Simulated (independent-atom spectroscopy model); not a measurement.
Model calculation of the angle-resolved photoelectron peak ratio of a uniform film on a substrate, with effective attenuation lengths from TPP-2M inelastic mean free paths (nominal band gaps) corrected for elastic scattering by the single-scattering albedo, Dirac-Hartree-Slater cross sections, magic-angle geometry in the dipole approximation. Angles are from the surface normal. Film LiF (2.61 g/cm³) on MgO (3.58 g/cm³), photon energy 1486.7 eV, peaks F 1s (film) and Mg 1s (substrate).

Attenuation lengths: 2.95 nm for the film peak in the film, 0.951 nm for the substrate peak in the film and 0.545 nm in the substrate.

**Question.** The model is R = R∞·[1 − exp(−d/(L_f cos θ))]/exp(−d/(L_s cos θ)), with L_f and L_s the lengths of the film and substrate peaks in the film, and R∞ = 2.370 the ratio of the two bulk signals. How thick is the film?

| emission angle (°) | film/substrate ratio |
| --- | --- |
| 0 | 0.681 |
| 10 | 0.696 |
| 20 | 0.747 |
| 30 | 0.846 |
| 40 | 1.03 |
| 45 | 1.17 |
| 50 | 1.38 |
| 55 | 1.69 |

**Answer.** d = 0.53 nm. At normal emission 1 − exp(−d/L_f) = 0.165 and exp(−d/L_s) = 0.573, which gives R ≈ 0.681.
